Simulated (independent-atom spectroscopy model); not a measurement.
# X-ray reflectivity of Nb₂O₅ / Nb / InP

Calculated: specular X-ray reflectivity by Parratt recursion with Névot-Croce roughness and Henke factors; no beam divergence or background; θ is the grazing angle of incidence, not 2θ. Photon energy 8047.8 eV; layers from the top.

```
layer  density (g/cm³)  thickness (nm)  roughness of its top (nm)
Nb₂O₅             4.37            24.1                       0.34
   Nb             7.73            11.5                       0.67
  InP             4.81       substrate                       0.31
```

(θ (°), log₁₀ R): (0.080, -0.01), (0.110, -0.02), (0.140, -0.02), (0.170, -0.03), (0.200, -0.03), (0.230, -0.05), (0.260, -0.07), (0.290, -0.14), (0.320, -1.21), (0.350, -0.35), (0.380, -0.56), (0.410, -1.41), (0.440, -0.97), (0.470, -1.21), (0.500, -2.15), (0.530, -2.31), (0.560, -2.63), (0.590, -2.48), (0.620, -1.88), (0.650, -1.90), (0.680, -2.51), (0.710, -3.31), (0.740, -2.37), (0.770, -2.35), (0.800, -2.80), (0.830, -3.27), (0.860, -3.05), (0.890, -3.40), (0.920, -3.71), (0.950, -2.91), (0.980, -2.75), (1.010, -3.06), (1.040, -4.61), (1.070, -3.47), (1.100, -3.09), (1.130, -3.26), (1.160, -3.91), (1.190, -3.89), (1.220, -3.66), (1.250, -4.07), (1.280, -4.32), (1.310, -3.59), (1.340, -3.45), (1.370, -3.81), (1.400, -6.07), (1.430, -4.03), (1.460, -3.70), (1.490, -3.89), (1.520, -4.65), (1.550, -4.45), (1.580, -4.13), (1.610, -4.43), (1.640, -5.07), (1.670, -4.25), (1.700, -4.03), (1.730, -4.31), (1.760, -5.82), (1.790, -4.64), (1.820, -4.23), (1.850, -4.37)

The reflectivity stays below one half from 0.32° on. Away from its ends the grid shows 13 minima deeper than 0.02 in log₁₀ R, and log₁₀ R is -4.4 at 1.85°.
